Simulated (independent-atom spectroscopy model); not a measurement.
Simulated survey. Each area is atoms × Dirac-Hartree-Slater cross section × dipole angular factor (unpolarised light) × TPP-2M mean free path, with flat transmission and tabulated elemental binding energies, so there are no chemical shifts. The TPP-2M gap parameter is set to 0, which shortens the paths if the solid is an insulator. At this photon energy non-dipole terms are ignored and TPP-2M is extrapolated. Listed are full shells bound by more than 14 eV, with kinetic energy above 150 eV and area above 1 % of the strongest (a doublet is listed only if both partners pass the cuts on binding and kinetic energy, and then whole if its stronger partner passes 1 %); Auger lines and the 2s levels of N, O and F are left out, and shallow levels are bands in real solids. Conditions: photon energy 9251.7 eV, 45° between source and analyser; density 6.334 g/cm³.

Question: Every element of the compound shows at least one peak. Which elements are present, and in what ratio?

```
binding energy (eV)  relative intensity
               16.8                 1.1
               19.3                0.66
               95.6                 6.2
              102.5                 2.2
              105.3                 1.6
              153.2                 3.2
              196.0                 6.9
              205.8                 4.1
              274.7                 4.9
              528.2                 5.3
              537.5                 3.8
              766.4                19.9
              812.7                11.6
              836.0                10.9
              853.0                 8.0
              940.0                14.2
             1128.0                30.2
             1209.0                17.8
             1362.0                18.6
             4132.0                81.5
             4380.0                46.4
             4698.0                42.3
             5483.0               100.0
             5891.0                54.8
             6266.0                37.5
```

In this model the signal per atom, relative to the largest, is 1.00 for the peak at 5483.0, 0.815 for the peak at 4132.0.

Answer: LaSb. Assignments: 16.8 La 5p3/2, 19.3 La 5p1/2, 95.6 Sb 4p, 102.5 La 4d5/2, 105.3 La 4d3/2, 153.2 Sb 4s, 196.0 La 4p3/2, 205.8 La 4p1/2, 274.7 La 4s, 528.2 Sb 3d5/2, 537.5 Sb 3d3/2, 766.4 Sb 3p3/2, 812.7 Sb 3p1/2, 836.0 La 3d5/2, 853.0 La 3d3/2, 940.0 Sb 3s, 1128.0 La 3p3/2, 1209.0 La 3p1/2, 1362.0 La 3s, 4132.0 Sb 2p3/2, 4380.0 Sb 2p1/2, 4698.0 Sb 2s, 5483.0 La 2p3/2, 5891.0 La 2p1/2, 6266.0 La 2s. Intensity over signal per atom gives La 100.0/1.00 ≈ 100, Sb 81.5/0.815 ≈ 100, in the ratio 1 : 1.
